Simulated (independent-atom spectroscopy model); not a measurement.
Model calculation of the refractive index n = 1 − δ + i β from Henke atomic scattering factors, independent atoms; the tables cover 30 eV to 30 keV.

The intended calculation: RbAs₄H₃O₁₂, density 3.837 g/cm³, photon energy 22162.9 eV.

**Question.** This was typed. What does the program do?

```yaml
formula: Rb12As3H4O
density: 3.837   # g/cm3
photon_energy: 22162.9   # eV
```

**Answer.** It runs and returns δ = 1.420e-06, β = 7.204e-08. The atom counts were typed in reverse order, Rb₁₂As₃H₄O for RbAs₄H₃O₁₂. The sound input gives δ = 1.506e-06 and β = 4.228e-08.
